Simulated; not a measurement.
W2N3:
```xyz
5
Lattice="2.8896 0.0000 0.0000 -1.4448 2.5024 0.0000 0.0000 0.0000 37.0000" Properties=species:S:1:pos:R:3 pbc="T T F"
N      0.0000     1.6683    15.9329
W      0.0000     0.0000    17.0396
N      0.0000     1.6683    18.5000
W      0.0000     0.0000    19.9604
N      0.0000     1.6683    21.0671
```
Free-standing layer in the xy plane with vacuum along z and no interaction between images.

Relaxed with r²SCAN+D4.

Problem. All from r²SCAN+D4 (plane waves, PAW), unless another level is named. Give the electronic character.

Solution. metallic.

Problem. Predict the work function.

Solution. 7.17 eV.

Problem. Predict the gap with spin–orbit coupling.

Solution. none.

Space group P-6m2 (prismatic M2X3-type). The layer was typed in or built on a layer type; whether it exists free-standing was not checked. The cell was relaxed with r²SCAN+D4 under the symmetry of its start; its stability against distortions is not shown here. The workflow began spin-polarised and lost its moments. Spin–orbit coupling is left out wherever it is not named.

Potentials: the later of the program's two PAW sets.
